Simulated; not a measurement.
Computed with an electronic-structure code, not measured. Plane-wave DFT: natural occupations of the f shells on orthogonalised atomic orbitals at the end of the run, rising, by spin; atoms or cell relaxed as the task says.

```
cell
1.0
     6.0429    0.0000    0.0000
     0.0000    6.0429    0.0000
     0.0000    0.0000    6.0429
Eu H Mg
4 12 2
Direct
  0.5076 0.4145 0.8449
  0.5413 0.4497 0.3289
  0.9861 0.9050 0.1491
  0.0585 0.3732 0.2449
  0.2321 0.1090 0.9767
  0.6778 0.7740 0.8658
  0.6002 0.0851 0.4703
  0.7914 0.6220 0.1720
  0.3198 0.6226 0.1011
  0.7536 0.2223 0.0391
  0.1546 0.6470 0.4306
  0.6047 0.6737 0.5930
  0.0946 0.0789 0.4545
  0.2797 0.3068 0.5591
  0.7210 0.1166 0.5176
  0.1553 0.6952 0.8252
  0.0111 0.4471 0.7231
  0.2887 0.8793 0.6219
```

Starting moments (μB): Eu number 1 7.28, Eu number 2 7.28, Eu number 3 7.28, Eu number 4 7.28; others 0.

- cell charge: 0 e
- spin: collinear
- scf start: atoms
- lower state search: off
- functional: PBE
- wave cutoff: 420 eV
- k mesh: 1, 1, 1
- k shift: 0, 0, 0 mesh steps
- gaussian smearing: 0.05 eV
- task: relax cell and atoms

**Question.** How are the f shells occupied at the end?

**Answer.** 

```
shell atom  shell element  shell spin  shell occupation 1 (e)  shell occupation 2 (e)  shell occupation 3 (e)  shell occupation 4 (e)  shell occupation 5 (e)  shell occupation 6 (e)  shell occupation 7 (e)
         1             Eu          up                    0.91                    0.96                    0.98                    0.99                    0.99                    0.99                       1
         1             Eu        down                       0                       0                       0                       0                    0.01                    0.01                    0.01
         2             Eu          up                    0.89                    0.95                    0.98                    0.99                    0.99                       1                       1
         2             Eu        down                       0                       0                       0                    0.01                    0.01                    0.01                    0.01
         3             Eu          up                    0.93                    0.95                    0.98                    0.99                    0.99                       1                       1
         3             Eu        down                       0                       0                       0                       0                       0                    0.01                    0.01
         4             Eu          up                    0.93                    0.96                    0.98                    0.99                    0.99                       1                       1
         4             Eu        down                       0                       0                       0                       0                    0.01                    0.01                    0.01
```

Caveats: 4f shell without a U, which puts 4f levels too near the Fermi level; coarse k mesh; occupations loosely converged; open f or d shells may hold a state above the lowest.

Time and hardware: of two timed runs behind this (PBE cell relaxation; inputs of 9 to 18 atoms), the shorter took 35 s of wall time and the longer 36 s, on 8 threads of Arm Neoverse V1. Launch command: `dft run input.yaml --threads 8 --pin off --max-ram 14336MiB --backend cpu --events-out ev --progress --plain --runs-dir out`. The hosts were shared, and the program was a development build.
